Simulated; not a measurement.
AcS in the antiNiAs structure

Computed with an electronic-structure code (plane waves, PAW, 600 eV cutoff): PBE, scalar-relativistic, no spin polarisation, 10×10×6 k-mesh, Gaussian smearing of 0.05 eV; PAW files: the program's generated set soft_2.

```yaml
crystal:
  lattice:
    - [4.26849, 0.00000, 0.00000]
    - [-2.13424, 3.69662, 0.00000]
    - [0.00000, 0.00000, 7.28278]
  atoms:
    - { symbol: Ac, position: [0.33333, 0.66667, 0.25000] }
    - { symbol: Ac, position: [0.66667, 0.33333, 0.75000] }
    - { symbol: S, position: [0.00000, 0.00000, 0.00000] }
    - { symbol: S, position: [0.00000, 0.00000, 0.50000] }
```

The cell came from substitution into a structure type; whether the compound takes it is for experiment to say.

The cell has space group P6_3/mmc (read at 0.01 Å). In it the stress is 0.00, 0.00, 0.01, 0.00, 0.00, 0.00 GPa and the largest force component 0.000 eV/Å. Each change below starts from this cell, without further relaxation. Stress is in GPa, positive in compression, in the order xx, yy, zz, yz, xz, xy; energies are counted from the cell above and are free energies with the smearing's entropy, which match forces and stress in a metal.

Question: What happens when atom 3 (S) is moved by 0.08 Å along z?

Answer: The energy changes by 19.9 meV per cell, and the force on it along the shift is -0.498 eV/Å (−F/u = 6.22 eV/Å²). Stress: 0.08, 0.08, 0.10, 0.00, 0.00, 0.00.
```
atom  Fx (eV/Å)     Fy      Fz
 Ac1      0.000  0.000   0.209
 Ac2      0.000  0.000   0.181
  S3      0.000  0.000  -0.498
  S4      0.000  0.000   0.108
```
In a harmonic crystal the energy would rise by −½F·u = ½ × 6.22 × 0.08² eV = 19.9 meV, which matches.

Question: One atom was moved along a Cartesian axis, and these forces appeared. Which atom, and about how far?
```tsv
atom	Fx (eV/Å)	Fy	Fz
Ac1	-0.526	-0.035	0.000
Ac2	0.026	0.001	0.000
S3	0.250	0.017	-0.038
S4	0.250	0.017	0.038
```

Answer: Atom 1 (Ac) is moved by 0.12 Å along x; the energy changes by 31.4 meV per cell.

Question: What stress follows from an engineering strain of 3 % in zz, atoms carried along?

Answer: -1.46, -1.46, -2.81, 0.00, 0.00, 0.00 GPa; the energy changes by 31.8 meV per cell.
The change of the stress over the strain gives a clamped-atom stiffness of about 94 GPa for this component, a secant value that lies under the elastic constant in tension and over it in compression, by several per cent for each per cent of strain.
In a harmonic crystal the energy would rise by V(½Cε² − σ₀ε), with σ₀ the stress of the unstrained cell, = 30.2 meV, close to the run's value; the rest has the sign of the anharmonic part, which a secant stiffness overstates.

Question: What stress follows from an engineering strain of 3 % in xz, atoms carried along?

Answer: 0.13, 0.06, 0.10, 0.00, -1.51, 0.00 GPa; the energy changes by 16.3 meV per cell.
| atom | Fx (eV/Å) | Fy | Fz |
| --- | --- | --- | --- |
| Ac1 | 0.000 | -0.011 | 0.000 |
| Ac2 | 0.000 | 0.011 | 0.000 |
| S3 | 0.000 | 0.000 | 0.000 |
| S4 | 0.000 | 0.000 | 0.000 |
The change of the stress over the strain gives a clamped-atom stiffness of about 50 GPa for this component.
In a harmonic crystal the energy would rise by V(½Cε² − σ₀ε), with σ₀ the stress of the unstrained cell, = 16.2 meV, which matches.

No spin–orbit coupling, a notable omission for heavy elements.

Run times: 5 timed runs behind this (PBE single point; inputs of 4 atoms) needed 15 s to 1.9 min of wall time each (median 45 s), on 2 threads (processor not recorded). The program was a development build.
